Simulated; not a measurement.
Relaxed-ion elastic tensor of KHgAs in space group P6_3/mmc (No. 194; K on 2a, Hg on 2d, As on 2c) in GPa (Voigt order), plane-wave PAW PBE; density 5.54 g/cm³, 31.43 Å³ per atom.

```
72.5  33.2   7.2   0.0   0.0   0.0
33.2  72.5   7.2   0.0   0.0   0.0
 7.2   7.2  26.6   0.0   0.0   0.0
 0.0   0.0   0.0   9.3   0.0   0.0
 0.0   0.0   0.0   0.0   9.3   0.0
 0.0   0.0   0.0   0.0   0.0  19.7
```

### Question
Is the crystal mechanically stable?

### Answer
Yes: the smallest eigenvalue of C is 9.3 GPa.

### Question
Work out the Voigt, Reuss and Hill averages.

### Answer
K_V = 29.7, K_R = 20.8, K_H = 25.2; G_V = 15.9, G_R = 13.0, G_H = 14.5 GPa.

### Question
Give Young's modulus, Poisson's ratio, Pugh's ratio and the universal anisotropy index.

### Answer
E = 9KG/(3K + G) = 36.4 GPa; ν = 0.26; K/G = 1.74 (near the Pugh limit of 1.75, no verdict); A_U = 5G_V/G_R + K_V/K_R − 6 = 1.52.

### Question
Estimate the sound speeds and the Debye temperature.

### Answer
v_l = √((K + 4G/3)/ρ) = 2840 m/s, v_t = √(G/ρ) = 1620 m/s, mean 1800 m/s; Θ = (h/k)(3n/4πV)^(1/3) v_m = 169 K.

### Question
Solve the Christoffel equation for the three sound speeds along x, y, z.

### Answer
Eigenvalues of C_ijkl n_j n_l equal ρv². In km/s, slowest first: x 1.29, 1.88, 3.62; y 1.29, 1.88, 3.62; z 1.29, 1.29, 2.19.

### Question
How much does each axis shrink under pressure?

### Answer
Linear compressibilities β_i = Σ_j S_ij (j = 1 to 3): x 7.2, y 7.2, z 34 per TPa.

The first step of the workflow began from a Materials Project structure, measured or hypothetical; the Crystallography Open Database files this formula in space group No. 194, but the cells were not matched. Whether it is the stable phase at ambient conditions was not checked. The PBE relaxation kept the symmetry of its start; of distortions, only those at the zone centre were tested. As this level gives no gap, shear constants depend on the k-mesh and smearing (Fermi–Dirac, 0.1 eV here). Spin–orbit coupling is left out wherever it is not named.

Potentials: the later of the program's two PAW sets.
